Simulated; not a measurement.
A run. Input:

Input:
```yaml
crystal:
  lattice:
    - [0.0, 2.8751339219, 2.8751339219]
    - [2.8751339219, 0.0, 2.8751339219]
    - [2.8751339219, 2.8751339219, 0.0]
  atoms:
    - { symbol: As, position: [0.0, 0.0, 0.0] }
    - { symbol: In, position: [0.5, 0.5, 0.5] }
kpoints:
  mp_grid: { grid: [9, 9, 9] }
  band_path:
    path:
      - [[0.0, 0.0, 0.0], [0.5, 0.0, 0.5], [0.625, 0.25, 0.625]]  # Γ-X-U
      - [[0.375, 0.375, 0.75], [0.0, 0.0, 0.0], [0.5, 0.5, 0.5], [0.5, 0.25, 0.75], [0.5, 0.0, 0.5]]  # K-Γ-L-W-X
    npoints: 12
basis: { xc_grid: 2 }
hamiltonian:
  xc: pbe
  pseudopotentials: { kind: paw }
magnetization: { noncollinear: true, spin_orbit: true }
scf:
  n_extra_bands: 12
  convergence: { dr2_threshold: 0.0000000001 }
  occupations: { method: gaussian, width: 0.05 }
output: { eigenvalues: true }
```

Output (shortened):

```
Pseudopotential: As, paw_fr, valence charge 15
Pseudopotential: In, paw_fr, valence charge 13
Functional definition: PBE
non-collinear run that drives no moment, with spin-orbit …
Crystal: 2 atoms, lattice volume = 47.534 Å³
Basis set: ecut = 420 eV, 941 PW (Γ), exchange–correlation on 60×60×60 points (8 copies of the dense FFT grid, shifted against one another)
Bands: 40, of which v1, the nominal top of the filled ones, is band 28 counted from 1 (27 counted from 0)
Symmetry: 48 space group operations + 48 with time reversal
k-points: 35 of 729
Projection manifold: j_resolved (fully-relativistic pseudo-atomic orbitals)
SCF iter   1: F=—  HF=-10456.162479 eV  |F-HF|=—  |Δ(HF+E_count)|=         —  Δρ=2.40e-2  dr2=1.53e-1  dr2_m=0.00e0 (ungated)  ethr=3.10e-3  |M|=0.00e0 ∫|m|=0.00e0 μB  |m|>n=0.0e0 m-floor=0.0e0 τ_xc=0.0e0  β_m=0.30  ⟨swp⟩=7.1  Hψ=3336  notcnv=0  defer=44
preconditioner: auto → Kerker (q_TF=auto, 2.498 Å⁻¹)
spin=Noncollinear: Kerker preconditioning applied to the charge; magnetization (m_x, m_y, m_z) channels mix plain (no charge-response kernel on spin).
SCF iter   2: F=—  HF=-10456.152191 eV  |F-HF|=—  |Δ(HF+E_count)|=   1.03e-2  Δρ=1.78e-2  dr2=8.92e-2  dr2_m=0.00e0 (ungated)  ethr=5.46e-4  |M|=0.00e0 ∫|m|=0.00e0 μB  |m|>n=0.0e0 m-floor=0.0e0 τ_xc=0.0e0  β_m=0.65  ⟨swp⟩=2.0  Hψ=927  notcnv=0  defer=152
SCF iter   3: F=—  HF=-10456.138673 eV  |F-HF|=—  |Δ(HF+E_count)|=   1.35e-2  Δρ=3.31e-3  dr2=3.45e-3  dr2_m=0.00e0 (ungated)  ethr=3.19e-4  |M|=0.00e0 ∫|m|=0.00e0 μB  |m|>n=0.0e0 m-floor=0.0e0 τ_xc=0.0e0  β_m=0.67  ⟨swp⟩=2.2  Hψ=833  notcnv=0  defer=160
SCF iter   4: F=—  HF=-10456.138753 eV  |F-HF|=—  |Δ(HF+E_count)|=   7.96e-5  Δρ=1.02e-3  dr2=4.51e-4  dr2_m=0.00e0 (ungated)  ethr=1.23e-5  |M|=0.00e0 ∫|m|=0.00e0 μB  |m|>n=0.0e0 m-floor=0.0e0 τ_xc=0.0e0  β_m=0.84  ⟨swp⟩=2.0  Hψ=810  notcnv=0  defer=160
SCF iter   5: F=—  HF=-10456.139125 eV  |F-HF|=—  |Δ(HF+E_count)|=   3.73e-4  Δρ=3.93e-4  dr2=7.55e-5  dr2_m=0.00e0 (ungated)  ethr=1.61e-6  |M|=0.00e0 ∫|m|=0.00e0 μB  |m|>n=0.0e0 m-floor=0.0e0 τ_xc=0.0e0  β_m=0.86  ⟨swp⟩=3.0  Hψ=1142  notcnv=0  defer=160
SCF iter   6: F=—  HF=-10456.139153 eV  |F-HF|=—  |Δ(HF+E_count)|=   2.78e-5  Δρ=1.61e-4  dr2=1.11e-5  dr2_m=0.00e0 (ungated)  ethr=2.70e-7  |M|=0.00e0 ∫|m|=0.00e0 μB  |m|>n=0.0e0 m-floor=0.0e0 τ_xc=0.0e0  β_m=0.87  ⟨swp⟩=2.0  Hψ=1110  notcnv=0  defer=160
SCF iter   7: F=—  HF=-10456.139161 eV  |F-HF|=—  |Δ(HF+E_count)|=   7.39e-6  Δρ=6.02e-5  dr2=1.61e-6  dr2_m=0.00e0 (ungated)  ethr=3.97e-8  |M|=0.00e0 ∫|m|=0.00e0 μB  |m|>n=0.0e0 m-floor=0.0e0 τ_xc=0.0e0  β_m=0.93  ⟨swp⟩=2.0  Hψ=1109  notcnv=0  defer=160
SCF iter   8: F=—  HF=-10456.139162 eV  |F-HF|=—  |Δ(HF+E_count)|=   1.41e-6  Δρ=1.85e-5  dr2=2.12e-7  dr2_m=0.00e0 (ungated)  ethr=5.75e-9  |M|=0.00e0 ∫|m|=0.00e0 μB  |m|>n=0.0e0 m-floor=0.0e0 τ_xc=0.0e0  β_m=0.97  ⟨swp⟩=2.0  Hψ=1100  notcnv=0  defer=160
SCF iter  11: F=-10456.139162 eV  HF=-10456.139162 eV  |F-HF|=1.82e-12  |Δ(HF+E_count)|=  1.82e-12  Δρ=8.23e-8  dr2=1.83e-12  dr2_m=0.00e0 (ungated)  ethr=1.00e-12  |M|=0.00e0 ∫|m|=0.00e0 μB  |m|>n=0.0e0 m-floor=0.0e0 τ_xc=0.0e0  ⟨swp⟩=8.8  Hψ=2700  notcnv=0
SCF 1 converged in 11 iterations: F = -10456.139162 eV  dr2 = 1.83e-12
NSCF: frozen V_eff on 74 k-points
SCF converged after 11 iterations
Magnetization: |M| = 0.0000 μB,  M = (+0.0000, +0.0000, +0.0000) μB
Absolute magnetization: 0.0000 μB (∫|m|)
  site 0: m = (+0.0000, +0.0000, +0.0000) μB, |m| = 0.0000 μB  (R = 1.19 Å)
  site 1: m = (+0.0000, +0.0000, +0.0000) μB, |m| = 0.0000 μB  (R = 1.19 Å)
Free energy (F): -10456.139162 eV
Harris-Foulkes:  -10456.139162 eV  (|F-HF|=1.82e-12)
Internal energy: -10456.138652 eV  (E = F + TS)
E sigma→0 (E₀):  -10456.138907 eV
Entropy (-TS):   -0.000510 eV (-0.255 meV/atom)
Fermi energy:    9.878834 eV
--- Per-component energies (eV) ---
  E_band       = -256.472501
  E_kinetic    = 344.959379
  E_local      = -2785.724551  (includes V_loc(G=0)·N_el)
  E_nonlocal   = -303.314965
  E_hartree    = 1368.353783
  E_xc         = -294.373533
  E_vxc        = -178.283941  (∫ρ·V_xc dr)
  E_paw        = -5992.097446  (= ΣΔE_a)
  E_vpaw       = -70.816026  (= ΣTr[D̂ρ^β])
  E_aug_tail   = 0.000034  (compensation charges beyond the density's cutoff)
  E_ewald      = -2793.941354
  E_smearing   = -0.000510  (= −TS)
  E_closure    = 0.000000  (closes the sum)
  Σ components = -10456.139162   (vs F -10456.139162, Δ=0.00e0)
  [band-id]    e_kinetic+e_local+e_nonlocal+2·e_hartree+e_vxc+e_vpaw+e_augmentation_tail = -256.472503   (vs E_band -256.472501, Δ=-2.02e-6)
--- Band table (eV; the first three rows and the last of 35) ---
  k-point 0: bands = ["-25.7022", "-25.7022", "-25.7022", "-25.7022", "-24.9760", "-24.9760", "-24.9760", "-24.9760", "-24.9723", "-24.9723", "-4.9733", "-4.9733", "-4.9733", "-4.9733", "-4.1255", "-4.1255", "-4.1255", "-4.1255", "-4.1138", "-4.1138", …
  k-point 1: bands = ["-25.7021", "-25.7021", "-25.7021", "-25.7021", "-24.9760", "-24.9760", "-24.9759", "-24.9759", "-24.9722", "-24.9722", "-4.9748", "-4.9748", "-4.9715", "-4.9715", "-4.1307", "-4.1307", "-4.1232", "-4.1232", "-4.1105", "-4.1105", …
  k-point 2: bands = ["-25.7020", "-25.7020", "-25.7019", "-25.7019", "-24.9759", "-24.9759", "-24.9756", "-24.9756", "-24.9720", "-24.9720", "-4.9790", "-4.9790", "-4.9676", "-4.9676", "-4.1442", "-4.1442", "-4.1170", "-4.1170", "-4.1021", "-4.1021", …
  k-point 34: bands = ["-25.7017", "-25.7017", "-25.7016", "-25.7016", "-24.9757", "-24.9757", "-24.9754", "-24.9754", "-24.9715", "-24.9715", "-5.0240", "-5.0240", "-4.9667", "-4.9667", "-4.2131", "-4.2131", "-4.1245", "-4.1245", "-4.0705", "-4.0705", …
```

Cost: roughly 20 core-seconds on shared cores.

Space group Fm-3m (rock salt). A made-up cell: these elements were put on the sites of a structure type; the Crystallography Open Database copy checked does not list it. It is not the phase usual at ambient conditions (space group No. 216). The PBE relaxation kept the symmetry of its start; of distortions, only those at the zone centre were tested. The volume moved by 17 % from the start of the relaxation.

Potentials: the later of the program's two PAW sets.

The program is a plane-wave DFT code.
